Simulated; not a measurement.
**CsNO₃: reading a single point**

```
Cs O N
1.0
     5.62088    0.00000    0.00000
     0.00000    5.13884    0.00000
     0.00000    0.00000    4.75896
Cs O N
2 6 2
Direct
  0.00000 0.50000 0.60000
  0.50000 0.00000 0.40000
  0.00000 0.00000 0.26000
  0.50000 0.50000 0.74000
  0.19000 0.00000 0.87000
  0.81000 0.00000 0.87000
  0.69000 0.50000 0.13000
  0.31000 0.50000 0.13000
  0.00000 0.00000 0.00000
  0.50000 0.50000 0.00000
```

Method: PBE, no spin polarisation; PAW, plane waves to 420 eV, 6×6×6 Γ-centred mesh, fermi-dirac occupations (width 0.1 eV), atoms fixed.

- Forces: The largest is on O6 (and as large on other atoms): 1.55 eV/Å, components (-1.38, 0.00, -0.70). It makes 177° with the line to a nearest neighbour, N9 at 1.23 Å, pointing away from it.
- Charges: Bader charges in e: Cs +0.89, N +0.89, O -0.59. 
- Formation energy: -0.85 eV an atom against the elements' usual phases (free molecules for gases, crystals otherwise, with no correction for O₂ or N₂), so it is bound against them; other compounds may still compete. Relaxing would lower it.
- Electronic structure: The gap is 3.29 eV, direct at the points sampled.
- Stress: The pressure is 16.4 GPa (compression positive), so with the atoms held at these fractions the cell would first expand; the forces are large, so a full relaxation may end otherwise. The principal stresses 9.7, 19.1, 20.4 GPa differ, so its shape would change too.
- Contacts: O–N at 1.23 Å: least valence density 3.36 e/Å³ and ELF 0.83 there, a shared, covalent-like contact. Cs–O at 2.84 Å: least valence density 0.14 e/Å³ and ELF 0.06 there, a closed-shell (ionic or weak) contact. Cs–N at 3.20 Å: least valence density 0.08 e/Å³ and ELF 0.03 there, a closed-shell (ionic or weak) contact. These are pseudo-fields; inside the PAW spheres they differ from the all-electron ones.
- Band edges: Within 0.7 eV of the edges, the states project mainly on O p (97 %) below the gap and on O p (57 %) and N p (37 %) above it.

Origin: a known structure type with other elements, at an estimated volume, so it need not be a known compound. Caveats: atoms or cell far from equilibrium.

Timing: the run behind this (10 atoms in its input) took 2.1 min of wall time on one thread of Arm Neoverse V1, with a peak memory of 0.56 GiB. The command was `dft run input.yaml --threads 1 --pin off --max-ram 2560MiB --backend cpu --events-out ev --progress --plain --runs-dir out`. The host was shared, and the program was a development build.
